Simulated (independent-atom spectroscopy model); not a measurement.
# BaCa₂Si₃O₉: microprobe k-ratios

Material: BaCa₂Si₃O₉, density 3.577 g/cm³ (from a DFT-relaxed cell). k-ratios are calculated against notional pure-element standards by Monte Carlo with 8000 tracks; absorption is included, secondary fluorescence is not, and H to Be give no line. Absorption of lines under 1 keV comes from tables that are poor there, so their k-ratios are uncertain by tens of per cent; lines near an edge of the matrix are ill-defined too.

Input settings:

```yaml
task: "epma"
elements: ["Ba", "Ca", "Si", "O"]
counts: [1, 2, 3, 9]
density: 3.577   # g/cm^3
beam_energy: 25.0   # keV
take_off_angle: 40   # deg
```

Beam 25 keV at normal incidence, take-off angle 40°.

```
 line  mass share (%)  k-ratio  k / mass fraction  escaping fraction  mean depth (nm)
Ba Lα            30.8    0.246               0.80               0.83             1100
Ca Kα            18.0    0.164               0.91               0.82             1100
Si Kα            18.9    0.104               0.55               0.42             1200
 O Kα            32.3   0.0825               0.26               0.09             1300
```

Run: 1.4 s of CPU time on 1 thread of Intel(R) Xeon(R) Processor @ 2.60GHz (shared host), peak memory 0.87 GiB. The time includes the standards where they had not yet been cached.
